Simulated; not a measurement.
This input for antifluorite-structured Th2Te was spoiled on purpose:

```yaml
crystal:
  lattice:
    - [0.0, 3.6499154895, 3.6499154895]
    - [3.6499154895, 0.0, 3.6499154895]
    - [3.6499154895, 3.6499154895, 0.0]
  atoms:
    - { symbol: Th, position: [0.25, 0.25, 0.25] }
    - { symbol: Th, position: [0.75, 0.75, 0.75] }
    - { symbol: Te, position: [0.0, 0.0, 0.0] }
basis:
  ecutwfc: 420
  ecutrho_ratio: 4
kpoints:
  mp_grid: { grid: [8, 8, 8] }
hamiltonian:
  xc: lda
scf:
  occupations: { method: gaussian, width: 0.05 }
  max_iter: [1, 2]
output:
  forces: true
  stress: true
```

Launched as:
```sh
dft run input.yaml --threads 4 --pin off --max-ram 4096MiB --backend cpu --events-out ev --progress --plain --runs-dir out
```

Q: What is wrong with it?

A: A value of the wrong type. Against the sound input: scf.max_iter: [1, 2].

What the program printed:

```
Error: YAML parse error: error: line 19 column 13: expected string scalar
  --> <input>:19:13
   |
```

The input was refused before any iteration.  The run before the change (LDA, 420 eV, 8×8×8 mesh) gave:

```tsv
run	P (GPa)	gap on the mesh (eV)	cell moment (μB)	largest force component (eV/Å)
sound	-0.1	metal	–	0.000
```

The start was a prototype's sites filled with these elements, not a measured cell.
